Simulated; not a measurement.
**Is this Si2B3Te stable against decomposition?**

Theory: DFT PBE, scalar-relativistic, plane waves, PAW. All cells share a 420 eV cutoff and Γ-centred k meshes spaced at most about 0.3 Å⁻¹ (about 0.25 or finer for metals, 2π included). No spin polarisation.

Energies over the elements count from the elements' standard structures at the same level, with no fitted energy shifts.

These are static total energies at zero pressure. Spin–orbit coupling, which can matter for Te, is left out. The reference form of Te is held partly by dispersion forces, which this level lacks.

The competitors are the elements and 4 reference phases of this chemical system (from databases or known types: BTe, SiB3, SiB6, SiTe), relaxed at the same level; some compounds that the Crystallography Open Database lists (SiTe2) aren't among them, so the margin is a lower bound.

The candidate was reached from: random sheet. Only a and b repeat, and vacuum parts the sheet from its images along c.

```
CELL_PARAMETERS angstrom
6.50166 0.00000 0.00000
-3.25083 5.63060 0.00000
0.00000 0.00000 23.80000
ATOMIC_POSITIONS crystal
Si 0.33333 0.66667 0.29412
Si 0.66667 0.33333 0.29412
B 0.50000 0.00000 0.29412
B 0.00000 0.50000 0.29412
B 0.50000 0.50000 0.29412
Te 0.00000 0.00000 0.29412
```

The lowest competing mixture at this composition:

```json
{"phase": "Si", "space group": "-", "source": "element", "share of atoms": "0.1667", "ΔE_f (eV/atom)": "-0.0007"}
{"phase": "Te", "space group": "-", "source": "element", "share of atoms": "0.1667", "ΔE_f (eV/atom)": "0.000"}
{"phase": "SiB3", "space group": "Imma (No. 74)", "source": "Materials Project", "share of atoms": "0.6667", "ΔE_f (eV/atom)": "-0.040"}
```

The lowest database cell of Si (-0.0007) lies slightly below the reference, hence the non-zero entry.

Task: What are the hull's energy here, the candidate's formation energy and its margin?

Result: The hull lies at -0.027 eV/atom, the weighted sum of the last column. The candidate has 1.330 eV/atom, which is at least 1.36 eV/atom above it. The rivals are bulk phases, so the margin includes the cost of making a free sheet.
